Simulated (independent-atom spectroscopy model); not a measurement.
Simulated: angle-resolved photoelectron peak ratio of a uniform film on a substrate, with effective attenuation lengths from TPP-2M inelastic mean free paths (nominal band gaps) corrected for elastic scattering by the single-scattering albedo, Dirac-Hartree-Slater cross sections, magic-angle geometry in the dipole approximation. Angles are from the surface normal. Film AlAs (3.32 g/cm³) on Si (2.33 g/cm³), photon energy 5414.7 eV, peaks As 2p3/2 (film) and Si 1s (substrate).

Attenuation lengths: 7.08 nm for the film peak in the film, 6.29 nm for the substrate peak in the film and 6.42 nm in the substrate.

Q: The model is R = R∞·[1 − exp(−d/(L_f cos θ))]/exp(−d/(L_s cos θ)), with L_f and L_s the lengths of the film and substrate peaks in the film, and R∞ = 0.4812 the ratio of the two bulk signals. How thick is the film?

```tsv
emission angle (°)	film/substrate ratio
0	0.0274
10	0.0279
20	0.0293
30	0.0318
40	0.0362
45	0.0393
50	0.0435
55	0.0491
```

A: d = 0.39 nm. At normal emission 1 − exp(−d/L_f) = 0.0536 and exp(−d/L_s) = 0.940, which gives R ≈ 0.0274.
